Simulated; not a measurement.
According to PBE in a plane-wave PAW code, Ti2AlN in the hexagonal phase (P6_3/mmc; Ti on 4f, Al on 2d, N on 2a) relaxes to a = 2.995 Å, c = 13.630 Å. N has 6 nearest neighbours from 2.08 Å (octahedral). Against the elements it lies at -1164 meV/atom, with no fitted shifts.

Electronic character: metallic (no gap).

The workflow started from a Materials Project entry (that database holds measured and hypothetical structures alike); the Crystallography Open Database copy checked does not list it. Whether it is the stable phase at ambient conditions was not checked. The PBE relaxation kept the symmetry of its start; its stability against distortions is not shown here. The run is not spin-polarised. The references are the lowest solids computed at this level, not always the standard phases (solids in place of the gases).

Potentials: the later of the program's two PAW sets.
